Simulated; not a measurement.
```yaml
crystal:
  lattice:
    - [0.0, 3.2687921952, 3.2687921952]
    - [3.2687921952, 0.0, 3.2687921952]
    - [3.2687921952, 3.2687921952, 0.0]
  atoms:
    - { symbol: Cm, position: [0.5, 0.5, 0.5], spin: 7.0 }
    - { symbol: Sb, position: [0.0, 0.0, 0.0] }
basis:
  ecutwfc: 420
  ecutrho_ratio: 4
kpoints:
  mp_grid: { grid: [4, 4, 4] }
hamiltonian:
  xc: pbe
  hubbard: { sites: [{ species: Cm, l: f, u_eff: 4.0 }] }
scf:
  occupations: { method: gaussian, width: 0.05 }
output:
  forces: true
  stress: true
  eigenvalues: true
  populations: true
  hubbard: { sites: [{ species: Cm, l: f }] }
magnetization:
  spin_polarized: true
```

Q: What does this input ask for?

A: It asks for a single-point calculation of CmSb with PBE+U (U_eff = 4 eV on Cm 5f) (scalar-relativistic), a cutoff of 420 eV (density cutoff 4 times that), a Γ-centred 4×4×4 mesh and Gaussian smearing of 0.05 eV, with collinear spin, starting moments 7.00, 0.00 μB on the atoms in order. Forces, stress and eigenvalues are wanted, and also Löwdin populations, the open shells' occupation matrices.

Q: How large is the problem?

A: 33 valence electrons, 1363 plane waves at Γ, 48 symmetry operations and 8 irreducible k-points; it took 10 SCF iterations in all.

It took of the order of 15 core-seconds on a shared host.

The cell was built from a prototype; rock salt is the usual structure of such lanthanide and actinide compounds.
